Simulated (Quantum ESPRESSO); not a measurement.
# Al6MgGaSP7: one run as intended and one with a planted mistake

Simulated, not a measurement. The program is pw.x of Quantum ESPRESSO 7.5 (plane-wave density functional theory). The cell is made up: 16 atoms on a doubled zincblende/diamond lattice, with randomly drawn elements, strain and displacements, not relaxed. PseudoDojo standard norm-conserving files (v0.5 for PBE, v0.4.1 for LDA and PBEsol) set the functional; there is no spin polarisation, spin-orbit coupling or dispersion term, and the masses in the input are unused placeholders.

Intended input:

```
&control calculation='scf', pseudo_dir='./dojo.nc.sr.pbe.v0_5.standard.upf', outdir='./o', disk_io='low', tprnfor=.true., tstress=.true. /
&system ibrav=0, nat=16, ntyp=5, nbnd=47, ecutwfc=84.00895049, nosym=.true., tot_charge=0,
 occupations='smearing', smearing='fd', degauss=0.0018374661
/
&electrons conv_thr=7.350e-09, electron_maxstep=60, /
ATOMIC_SPECIES
Al 1.0 Al.upf
Ga 1.0 Ga.upf
Mg 1.0 Mg.upf
P 1.0 P.upf
S 1.0 S.upf
CELL_PARAMETERS angstrom
5.6664 -0.063 0.0419
-0.063 5.5874 0.0549
0.0838 0.1098 11.1476
ATOMIC_POSITIONS angstrom
Al -0.0103 0.0084 0.0182
Al -0.0236 2.7669 2.8231
Mg 2.8646 -0.0678 2.8319
Al 2.7622 2.7118 -0.0112
Al 0.0546 0.0474 5.5192
Ga 0.0602 2.9488 8.3701
Al 2.9342 0.0463 8.3402
Al 2.8245 2.8356 5.5605
S 1.3716 1.3988 1.3447
P 1.3573 4.2627 4.1337
P 4.3267 1.3916 4.2727
P 4.2367 4.1546 1.4745
P 1.4245 1.4446 6.965
P 1.5037 4.2567 9.822
P 4.2931 1.4436 9.8256
P 4.2717 4.158 6.9984
K_POINTS automatic
4 4 2 1 1 1
```

The log is shortened where brackets say so; the opening notice, blank lines, dates and the lines on written files are dropped, and the path of the files is cut. It prints rydbergs, bohrs and kilobars, and counts compression as positive stress. Where no state is partly filled, the Fermi energy that it prints is only some level between the filled and the empty states on the mesh, and need not lie in the true gap.

Log of the intended run:

```
     Program PWSCF v.7.5
     Parallel version (MPI & OpenMP), running on       4 processor cores
     Number of MPI processes:                 4
     Threads/MPI process:                     1
     [start-up lines left out]
     bravais-lattice index     =            0
     lattice parameter (alat)  =      10.7089  a.u.
     unit-cell volume          =    2381.0780 (a.u.)^3
     number of atoms/cell      =           16
     number of atomic types    =            5
     number of electrons       =        82.00
     number of Kohn-Sham states=           47
     kinetic-energy cutoff     =      84.0090  Ry
     charge density cutoff     =     336.0358  Ry
     scf convergence threshold =      7.3E-09
     mixing beta               =       0.7000
     number of iterations used =            8  plain     mixing
     Exchange-correlation= PBE
                           (   1   4   3   4   0   0   0)
     [axes and pseudopotential details left out]
   Cartesian axes
     site n.     atom                  positions (alat units)
         1        Al     tau(   1) = (  -0.0018176   0.0014823   0.0032116  )
         2        Al     tau(   2) = (  -0.0041645   0.4882559   0.4981732  )
         3        Mg     tau(   3) = (   0.5054964  -0.0119642   0.4997260  )
         4        Al     tau(   4) = (   0.4874265   0.4785328  -0.0019764  )
         5        Al     tau(   5) = (   0.0096349   0.0083644   0.9739355  )
         6        Ga     tau(   6) = (   0.0106231   0.5203546   1.4770143  )
         7        Al     tau(   7) = (   0.5177782   0.0081702   1.4717381  )
         8        Al     tau(   8) = (   0.4984202   0.5003789   0.9812234  )
         9        S      tau(   9) = (   0.2420369   0.2468367   0.2372900  )
        10        P      tau(  10) = (   0.2395135   0.7522095   0.7294458  )
        11        P      tau(  11) = (   0.7635032   0.2455661   0.7539742  )
        12        P      tau(  12) = (   0.7476215   0.7331339   0.2601949  )
        13        P      tau(  13) = (   0.2513718   0.2549187   1.2290659  )
        14        P      tau(  14) = (   0.2653477   0.7511507   1.7332212  )
        15        P      tau(  15) = (   0.7575740   0.2547422   1.7338565  )
        16        P      tau(  16) = (   0.7537977   0.7337338   1.2349598  )
     number of k points=    16  Fermi-Dirac smearing, width (Ry)=  0.0018
                       cart. coord. in units 2pi/alat
        k(    1) = (   0.1254993   0.1269666   0.1248940), wk =   0.1250000
        k(    2) = (   0.1274070   0.1294859  -0.1293212), wk =   0.1250000
     [further k points left out]
     Dense  grid:   247781 G-vectors     FFT dimensions: (  64,  64, 125)
     Estimated max dynamical RAM per process >     507.56 MB
     Estimated total dynamical RAM >       1.81 GB
     Initial potential from superposition of free atoms
     starting charge      81.9808, renormalised to      82.0000
     Starting wfcs are   70 randomized atomic wfcs
     total cpu time spent up to now is        4.5 secs
     per-process dynamical memory:   355.5 Mb
     Self-consistent Calculation
     iteration #  1     ecut=    84.01 Ry     beta= 0.70
     Davidson diagonalization with overlap
     ethr =  1.00E-02,  avg # of iterations =  4.0
     total cpu time spent up to now is       12.8 secs
     total energy              =    -418.93265278 Ry
     estimated scf accuracy    <       0.82908303 Ry
     iteration #  2     ecut=    84.01 Ry     beta= 0.70
     Davidson diagonalization with overlap
     ethr =  1.01E-03,  avg # of iterations =  5.0
     total cpu time spent up to now is       20.7 secs
     total energy              =    -419.10609902 Ry
     estimated scf accuracy    <       0.34724026 Ry
     [iterations 3 to 12 left out]
     iteration # 13     ecut=    84.01 Ry     beta= 0.70
     Davidson diagonalization with overlap
     ethr =  1.07E-11,  avg # of iterations =  4.9
     total cpu time spent up to now is      111.2 secs
     total energy              =    -419.20933064 Ry
     estimated scf accuracy    <       0.00000002 Ry
     iteration # 14     ecut=    84.01 Ry     beta= 0.70
     Davidson diagonalization with overlap
     ethr =  1.07E-11,  avg # of iterations =  2.0
     total cpu time spent up to now is      117.7 secs
     End of self-consistent calculation
     [lines on levels left out]
     the Fermi energy is     5.4471 ev
!    total energy              =    -419.20933064 Ry
     estimated scf accuracy    <          1.7E-09 Ry
     smearing contrib. (-TS)   =      -0.00000000 Ry
     internal energy E=F+TS    =    -419.20933064 Ry
     The total energy is F=E-TS. E is the sum of the following terms:
     one-electron contribution =    -215.09110393 Ry
     hartree contribution      =     140.01394081 Ry
     xc contribution           =    -105.51892454 Ry
     ewald contribution        =    -238.61324297 Ry
     convergence has been achieved in  14 iterations
     Forces acting on atoms (cartesian axes, Ry/au):
     atom    1 type  1   force =    -0.00765683   -0.02016209   -0.02272334
     atom    2 type  1   force =    -0.00735202    0.03267032    0.00269734
     atom    3 type  3   force =     0.03339807    0.04063702   -0.01804340
     atom    4 type  1   force =     0.03509472    0.02640032    0.01117848
     atom    5 type  1   force =     0.00058066   -0.00572786    0.00771061
     atom    6 type  2   force =    -0.00384744   -0.01650768   -0.00002523
     atom    7 type  1   force =     0.00466715    0.00137572   -0.00948802
     atom    8 type  1   force =     0.00044309    0.00199201   -0.00628257
     atom    9 type  5   force =    -0.00792307    0.00716022    0.00446198
     atom   10 type  4   force =    -0.03125867   -0.05893474    0.04856856
     atom   11 type  4   force =    -0.01439195    0.00755324   -0.00066596
     atom   12 type  4   force =     0.00899537   -0.04536911   -0.02603301
     atom   13 type  4   force =     0.01358724   -0.00584459    0.01036117
     atom   14 type  4   force =    -0.01988822    0.01921145    0.00032211
     atom   15 type  4   force =     0.00784581   -0.00752572   -0.00838626
     atom   16 type  4   force =    -0.01229390    0.02307149    0.00634755
     Total force =     0.140788     Total SCF correction =     0.000137
     Computing stress (Cartesian axis) and pressure
          total   stress  (Ry/bohr**3)                   (kbar)     P=      -26.04
  -0.00020077   0.00011746  -0.00010089          -29.53       17.28      -14.84
   0.00011746  -0.00017097  -0.00009992           17.28      -25.15      -14.70
  -0.00010089  -0.00009992  -0.00015937          -14.84      -14.70      -23.44
     init_run     :      4.29s CPU      4.43s WALL (       1 calls)
     electrons    :    112.48s CPU    113.19s WALL (       1 calls)
     forces       :      1.60s CPU      1.63s WALL (       1 calls)
     stress       :      4.74s CPU      4.86s WALL (       1 calls)
     [timing details left out]
     PWSCF        :   2m 3.23s CPU   2m 4.31s WALL
     JOB DONE.
```

A second run has one planted mistake: the plane-wave cutoff is too low. The input lines that differ, file-writing options aside:

```
- &system ibrav=0, nat=16, ntyp=5, nbnd=47, ecutwfc=84.00895049, nosym=.true., tot_charge=0,
+ &system ibrav=0, nat=16, ntyp=5, nbnd=47, ecutwfc=46.37764459, nosym=.true., tot_charge=0,
```

Its log:

```
     Program PWSCF v.7.5
     Parallel version (MPI & OpenMP), running on       4 processor cores
     Number of MPI processes:                 4
     Threads/MPI process:                     1
     [start-up lines left out]
     bravais-lattice index     =            0
     lattice parameter (alat)  =      10.7089  a.u.
     unit-cell volume          =    2381.0780 (a.u.)^3
     number of atoms/cell      =           16
     number of atomic types    =            5
     number of electrons       =        82.00
     number of Kohn-Sham states=           47
     kinetic-energy cutoff     =      46.3776  Ry
     charge density cutoff     =     185.5106  Ry
     scf convergence threshold =      7.3E-09
     mixing beta               =       0.7000
     number of iterations used =            8  plain     mixing
     Exchange-correlation= PBE
                           (   1   4   3   4   0   0   0)
     [axes and pseudopotential details left out]
   Cartesian axes
     site n.     atom                  positions (alat units)
         1        Al     tau(   1) = (  -0.0018176   0.0014823   0.0032116  )
         2        Al     tau(   2) = (  -0.0041645   0.4882559   0.4981732  )
         3        Mg     tau(   3) = (   0.5054964  -0.0119642   0.4997260  )
         4        Al     tau(   4) = (   0.4874265   0.4785328  -0.0019764  )
         5        Al     tau(   5) = (   0.0096349   0.0083644   0.9739355  )
         6        Ga     tau(   6) = (   0.0106231   0.5203546   1.4770143  )
         7        Al     tau(   7) = (   0.5177782   0.0081702   1.4717381  )
         8        Al     tau(   8) = (   0.4984202   0.5003789   0.9812234  )
         9        S      tau(   9) = (   0.2420369   0.2468367   0.2372900  )
        10        P      tau(  10) = (   0.2395135   0.7522095   0.7294458  )
        11        P      tau(  11) = (   0.7635032   0.2455661   0.7539742  )
        12        P      tau(  12) = (   0.7476215   0.7331339   0.2601949  )
        13        P      tau(  13) = (   0.2513718   0.2549187   1.2290659  )
        14        P      tau(  14) = (   0.2653477   0.7511507   1.7332212  )
        15        P      tau(  15) = (   0.7575740   0.2547422   1.7338565  )
        16        P      tau(  16) = (   0.7537977   0.7337338   1.2349598  )
     number of k points=    16  Fermi-Dirac smearing, width (Ry)=  0.0018
                       cart. coord. in units 2pi/alat
        k(    1) = (   0.1254993   0.1269666   0.1248940), wk =   0.1250000
        k(    2) = (   0.1274070   0.1294859  -0.1293212), wk =   0.1250000
     [further k points left out]
     Dense  grid:   101575 G-vectors     FFT dimensions: (  48,  45,  96)
     Estimated max dynamical RAM per process >     210.78 MB
     Estimated total dynamical RAM >     768.73 MB
     Initial potential from superposition of free atoms
     starting charge      81.9808, renormalised to      82.0000
     negative rho (up, down):  5.794E-05 0.000E+00
     Starting wfcs are   70 randomized atomic wfcs
     total cpu time spent up to now is        2.1 secs
     per-process dynamical memory:   154.6 Mb
     Self-consistent Calculation
     iteration #  1     ecut=    46.38 Ry     beta= 0.70
     Davidson diagonalization with overlap
     ethr =  1.00E-02,  avg # of iterations =  4.0
     negative rho (up, down):  8.894E-06 0.000E+00
     total cpu time spent up to now is        4.5 secs
     total energy              =    -417.53531466 Ry
     estimated scf accuracy    <       0.98540650 Ry
     iteration #  2     ecut=    46.38 Ry     beta= 0.70
     Davidson diagonalization with overlap
     ethr =  1.20E-03,  avg # of iterations =  4.1
     total cpu time spent up to now is        6.9 secs
     total energy              =    -417.73989669 Ry
     estimated scf accuracy    <       0.35917017 Ry
     [iterations 3 to 12 left out]
     iteration # 13     ecut=    46.38 Ry     beta= 0.70
     Davidson diagonalization with overlap
     ethr =  9.29E-12,  avg # of iterations =  4.0
     total cpu time spent up to now is       33.0 secs
     total energy              =    -417.84770462 Ry
     estimated scf accuracy    <          9.7E-09 Ry
     iteration # 14     ecut=    46.38 Ry     beta= 0.70
     Davidson diagonalization with overlap
     ethr =  9.29E-12,  avg # of iterations =  2.0
     total cpu time spent up to now is       35.0 secs
     End of self-consistent calculation
     [lines on levels left out]
     the Fermi energy is     5.3810 ev
!    total energy              =    -417.84770462 Ry
     estimated scf accuracy    <          6.0E-10 Ry
     smearing contrib. (-TS)   =      -0.00000000 Ry
     internal energy E=F+TS    =    -417.84770462 Ry
     The total energy is F=E-TS. E is the sum of the following terms:
     one-electron contribution =    -211.98469912 Ry
     hartree contribution      =     137.69713079 Ry
     xc contribution           =    -104.94689332 Ry
     ewald contribution        =    -238.61324297 Ry
     convergence has been achieved in  14 iterations
     Forces acting on atoms (cartesian axes, Ry/au):
     atom    1 type  1   force =    -0.00762614   -0.02011365   -0.02285493
     atom    2 type  1   force =    -0.00735881    0.03259848    0.00256623
     atom    3 type  3   force =     0.03381578    0.04091980   -0.01811609
     atom    4 type  1   force =     0.03504168    0.02635345    0.01107357
     atom    5 type  1   force =     0.00054609   -0.00567488    0.00783221
     atom    6 type  2   force =    -0.00424471   -0.01653674    0.00016726
     atom    7 type  1   force =     0.00471234    0.00138522   -0.00944091
     atom    8 type  1   force =     0.00050640    0.00192890   -0.00612663
     atom    9 type  5   force =    -0.00870043    0.00788983    0.00367953
     atom   10 type  4   force =    -0.03230035   -0.05980772    0.04951113
     atom   11 type  4   force =    -0.01361596    0.00827622    0.00012383
     atom   12 type  4   force =     0.00980737   -0.04609137   -0.02684642
     atom   13 type  4   force =     0.01326248   -0.00548972    0.01065688
     atom   14 type  4   force =    -0.02023321    0.01888309   -0.00013385
     atom   15 type  4   force =     0.00822853   -0.00726179   -0.00879487
     atom   16 type  4   force =    -0.01184105    0.02274088    0.00670307
     Total force =     0.142281     Total SCF correction =     0.000076
     Computing stress (Cartesian axis) and pressure
          total   stress  (Ry/bohr**3)                   (kbar)     P=     -468.13
  -0.00320780   0.00011844  -0.00009797         -471.88       17.42      -14.41
   0.00011844  -0.00317538  -0.00010039           17.42     -467.11      -14.77
  -0.00009797  -0.00010039  -0.00316376          -14.41      -14.77     -465.40
     init_run     :      2.02s CPU      2.06s WALL (       1 calls)
     electrons    :     32.81s CPU     32.89s WALL (       1 calls)
     forces       :      0.75s CPU      0.78s WALL (       1 calls)
     stress       :      2.15s CPU      2.21s WALL (       1 calls)
     [timing details left out]
     PWSCF        :     37.81s CPU     38.08s WALL
     JOB DONE.
```

```
                                            intended run  run with the mistake
                          free energy (eV)     -5703.634             -5685.108
                    smearing term -TS (eV)        0.0000                0.0000
                            pressure (GPa)         -2.60                -46.81
            largest force component (eV/Å)         1.515                 1.538
largest change of a force component (eV/Å)                               0.027
                                iterations            14                    14
```

For scale, a rerun of the intended cell at a cutoff of 1437 eV and k mesh 6 x 6 x 4 moved values by no more than 0.009 eV in energy, 0.02 GPa in stress and 0.006 eV/Å in force.